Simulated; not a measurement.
## CmAs in the rocksalt structure

Computed with an electronic-structure code (plane waves, PAW, 420 eV cutoff): PBE, scalar-relativistic, collinear spin, Γ-centred 10×10×10 mesh, 0.05 eV Gaussian smearing. The datasets are the program's generated set soft_2.

```
Cm As
1.0
     0.00000    2.96473    2.96473
     2.96473    0.00000    2.96473
     2.96473    2.96473    0.00000
Cm As
1 1
Cartesian
  2.9647 2.9647 2.9647
  0.0000 0.0000 0.0000
```

The start was a prototype's sites filled with these elements; the Crystallography Open Database holds the compound in this structure.

Magnetic state: ferromagnetic, site spin moments Cm 6.71; As -0.08 μB.

Cell and atoms are those of this level's equilibrium.

Path: Γ–X–U | K–Γ–L–W–X, with Γ = (0.000, 0.000, 0.000), X = (0.500, 0.000, 0.500), U = (0.625, 0.250, 0.625), K = (0.375, 0.375, 0.750), L = (0.500, 0.500, 0.500), W = (0.500, 0.250, 0.750) in reciprocal vectors of the calculation's cell.

Problem. Is it a metal or an insulator, and if it has a gap, where are the band edges on this path?

Solution. A metal: bands cross the Fermi level.

Bands as a text map, energy in eV from the Fermi level (dashes), each leg drawn with the same width, + spin up, o spin down, # both:
```
  4.86 |     +++++#+o+   o             oo    #++++++++++
  4.57 |   o    oo+#++++ o o o    +  oo o#       o  +o  
  4.29 | o  +ooo     ++++ o           +  oo + ooo  ++ oo
  4.00 |    ooo  oo+++++ + o +   o+ o  +++## +  oo#oo   
  3.71 | +ooo  oo ++    +o#  +       o+++  ooooo     #oo
  3.43 |   # +  +++       ++o o  +  o++  +  oo+ o+    + 
  3.14 | oo + ++ +       + o o  o+ o     ++    ++#+++  +
  2.86 |oo +++ ++        + +  oo  oo +    ++    +    +++
  2.57 |o ++            o + #o#o+oo +       +++++ o     
  2.29 |+++           oo    +##+#o  +        +     o    
  2.00 |#+          oo     + +##o  +             +  oo  
  1.71 | #oooooooooo         #o oo++                 ooo
  1.43 |  oo       ooooo+   +o+  ##               #oo   
  1.14 |ooooooooooooooooooooo##o#ooooooooooooooooooooooo
  0.86 |++oooooooooooo##oooooo ++ ooooooooooooooooo#oooo
  0.57 |oo#         ++oooooooo#o#oooooooooooooooooo +   
  0.29 | + oo      #oo                             o +  
  0.00 |--++-o--+##----------+---+------------------oo+-
 -0.29 | + +++###+           +   +                    ##
 -0.57 |     +    ++              +                  +  
 -0.86 |oo    ++    +       +#ooo                   +  +
 -1.14 |  oooooo##o  +      #o   o +                 ##o
 -1.43 | o+      o+ooo+++  #o    o#o               ##o  
 -1.71 |          o#  ooo #++o      #       +#   o#+o   
 -2.00 |  o    ooooo#oooo##o      o+ #oooo##oo#o##oooooo
 -2.29 |   +  o+++++#++++  +          ++++++++++++#+++++
 -2.57 |    + +      o++  + o       +        + ooo      
 -2.86 |+++#+#++++++++##+++++++++++#+++++++++##+++++++++
        Γ      X      UK       Γ       L       W       X
```

Formal charges Cm³⁺, As³⁻ leave Cm³⁺ with an open 5f⁷ shell. The run still finds no gap: within 0.1 eV of the Fermi level the projected states are 55 % Cm 6d, 32 % As 4p, 12 % Cm 5f.

Without a U the 5f levels of Cm lie too near the Fermi level, so their share of the states there, and what hangs on it, is overstated. Scalar-relativistic only: spin–orbit splittings of the heavy atoms' levels are missing. The run wasn't fully tested for a lower electronic state. Site moments are of spin, integrated over atomic spheres.

Time and hardware: a run of the calculation behind this (2 atoms in its input, 2 SCF iterations) needed 12 s (wall time) on 2 threads (processor not recorded). Command: `dft run input.yaml --threads 2 --pin off --max-ram 2662MiB --backend cpu --events-out ev --progress --plain --runs-dir out`. The program was a development build.
